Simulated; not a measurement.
SiTe:
```cif
data_Si2Te2
_chemical_formula_sum 'Si2 Te2'
_space_group_name_H-M_alt 'P4/nmm :1'
_space_group_IT_number 129
_space_group_name_Hall 'P 4ab 2ab -1ab'
_cell_length_a 4.91792
_cell_length_b 4.91792
_cell_length_c 3.93429
_cell_angle_alpha 90.000
_cell_angle_beta 90.000
_cell_angle_gamma 90.000
loop_
_space_group_symop_operation_xyz
  'x, y, z'
  '-y+1/2, x+1/2, z'
  '-x, -y, z'
  'y+1/2, -x+1/2, z'
  'x+1/2, -y+1/2, -z'
  '-y, -x, -z'
  '-x+1/2, y+1/2, -z'
  'y, x, -z'
  '-x+1/2, -y+1/2, -z'
  'y, -x, -z'
  'x+1/2, y+1/2, -z'
  '-y, x, -z'
  '-x, y, z'
  'y+1/2, x+1/2, z'
  'x, -y, z'
  '-y+1/2, -x+1/2, z'
loop_
_atom_site_label
_atom_site_type_symbol
_atom_site_symmetry_multiplicity
_atom_site_Wyckoff_symbol
_atom_site_fract_x
_atom_site_fract_y
_atom_site_fract_z
_atom_site_occupancy
Si1 Si 2 c 0.00000 0.50000 0.33068 1
Te1 Te 2 a 0.00000 0.00000 0.00000 1
```

Relaxed with LDA.

Question: Decompose the optical modes at the zone centre into irreducible representations, and say which are infrared and Raman allowed.

Answer: Point group 4/mmm: Γ_opt = A1g + A2u + B1g + 2Eg + Eu. Infrared: A2u, Eu. Raman: A1g, B1g, Eg.

Question: Assign frequencies (DFPT, plane-wave PAW LDA).

Answer: B1g 71, Eg 91, Eg 146, Eu 157, A1g 164, A2u 181 cm⁻¹.

Subscripts of B labels follow the axes of the standard setting.

The start of the workflow was typed in or built on a structure type; neither database checked (COD, Materials Project) lists it. Its standing as an ambient phase is unchecked. The cell was relaxed with LDA under the symmetry of its start; its stability against distortions is not shown here. The volume moved by -20 % from the start of the relaxation. Its formation energy is positive at this level, so the cell may be metastable or incomplete. A crystal of weakly bound layers computed without a dispersion correction: the cell and the soft elastic constants depend strongly on that. As this level gives no gap, phonon frequencies hold no LO–TO term and depend on the k-mesh and smearing (Fermi–Dirac, 0.1 eV here). Scalar-relativistic: spin–orbit coupling is off unless named, which matters more the heavier the elements.

Potentials: the earlier of the program's two PAW sets. The files were generated under PBE; for other functionals the program regenerates the frozen cores, and for LDA and PBEsol the local potential too.
